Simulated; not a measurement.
Ti$_{2}$N:
```
Ti2N
1.0
    4.86142     0.00000     0.00000
    0.00000     4.86142     0.00000
    0.00000     0.00000     2.97954
Ti N
4 2
Direct
  0.79713   0.20287   0.50000
  0.20287   0.79713   0.50000
  0.29713   0.29713   0.00000
  0.70287   0.70287   0.00000
  0.50000   0.50000   0.50000
  0.00000   0.00000   0.00000
```

Relaxed with LDA.

Q: Decompose the optical modes at the zone centre into irreducible representations, and say which are infrared and Raman allowed.

A: Point group 4/mmm: Γ_opt = A1g + A2g + A2u + B1g + 2B1u + B2g + Eg + 3Eu. Infrared: A2u, Eu. Raman: A1g, B1g, B2g, Eg.

Q: Assign frequencies (DFPT, the unnamed program at the LDA level (PAW)).

A: B1g 80, A2g 252, Eg 272, B1u 277, Eu 285, A1g 322, B2g 426, Eu 564, B1u 637, Eu 641, A2u 674 cm⁻¹.

Subscripts of B labels follow the axes of the standard setting.

Space group P4_2/mnm (anti-rutile). The workflow started from a Materials Project entry (that database holds measured and hypothetical structures alike); the Crystallography Open Database files this formula in space group No. 136, but the cells were not matched. Its standing as an ambient phase is unchecked. The cell was relaxed with LDA under the symmetry of its start; of distortions, only those at the zone centre were tested. The run is not spin-polarised. As this level gives no gap, phonon frequencies hold no LO–TO term and depend on the k-mesh and smearing (Fermi–Dirac, 0.1 eV here).

Potentials: the later of the program's two PAW sets.
